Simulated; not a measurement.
Input:

AgI:
```xyz
2
Lattice="0.0000 2.9927 2.9927 2.9927 0.0000 2.9927 2.9927 2.9927 0.0000" Properties=species:S:1:pos:R:3 pbc="T T T"
Ag     0.0000     0.0000     0.0000
I      2.9927     2.9927     2.9927
```

This is the PBEsol-relaxed structure.

All from DFT-PBEsol with PAW potentials, unless another level is named. Estimate the hole effective mass with spin–orbit coupling.

0.24, 0.24, 0.92 mₑ (principal values).

Predict the HSE06 gap on the PBEsol cell.

1.60 eV.

Predict the electron effective mass.

0.21, 0.21, 0.44 mₑ (principal values).

Predict the band gap.

0.38 eV (indirect).

And the valence-band maximum?

at L.

Space group Fm-3m (rock salt). This is a known high-pressure phase of the composition, computed here at zero pressure and temperature. Symmetry was held in the PBEsol relaxation; whether a distortion lowers the energy is not shown. No spin polarisation was allowed. Scalar-relativistic: spin–orbit coupling is off unless named, which matters more the heavier the elements.

Potentials: the earlier of the program's two PAW sets. The files were generated under PBE; for other functionals the program regenerates the frozen cores, and for LDA and PBEsol the local potential too.
